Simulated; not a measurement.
Here is the system:

Cs2NaScCl6:
Space group Fm-3m (No. 225); a = b = c = 10.175 Å, α = β = γ = 90.00°

```json
[
 {"atom": "Cs", "site": "8c", "symmetry": "-43m", "x": "0.2500", "y": "0.2500", "z": "0.2500"},
 {"atom": "Na", "site": "4b", "symmetry": "m-3m", "x": "0.5000", "y": "0.5000", "z": "0.5000"},
 {"atom": "Sc", "site": "4a", "symmetry": "m-3m", "x": "0.0000", "y": "0.0000", "z": "0.0000"},
 {"atom": "Cl", "site": "24e", "symmetry": "4m.m", "x": "0.0000", "y": "0.0000", "z": "0.2399"}
]
```
(The calculation used a cell of 10 atoms; values per cell refer to that cell.)

This is the LDA-relaxed structure.

Q: All from LDA in a plane-wave PAW code, unless another level is named. Predict the static dielectric constant ε0 (ions relaxed, cell fixed).

A: 7.68.

Q: And the Born charges (a third of the trace)?

A: Cs +1.35, Na +1.30, Sc +3.43, Cl -1.24 e.

Q: Next, the electronic dielectric constant ε∞ (DFPT)?

A: 3.20.

The workflow started from a Materials Project entry (that database holds measured and hypothetical structures alike); the Crystallography Open Database copy checked does not list it. Whether it is the stable phase at ambient conditions was not checked. Symmetry was held in the LDA relaxation; phonons on a q-mesh show no instability. No spin polarisation was allowed. Scalar-relativistic: spin–orbit coupling is off unless named, which matters more the heavier the elements.

Potentials: the later of the program's two PAW sets.
